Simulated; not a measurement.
Data:

MgS (rock salt, Fm-3m), a = b = c = 5.129 Å, α = β = γ = 90.00°; the cell used has 2 atoms.

This is the LDA-relaxed structure.

Question: All from LDA (plane waves, PAW), unless another level is named. Estimate the static dielectric constant ε0 (ions relaxed, cell fixed).

Answer: 14.3.

Question: Give the Born charges (a third of the trace).

Answer: S -2.29, Mg +2.29 e.

The cell was relaxed with LDA under the symmetry of its start; phonons on a q-mesh show no instability.

Potentials: the later of the program's two PAW sets.
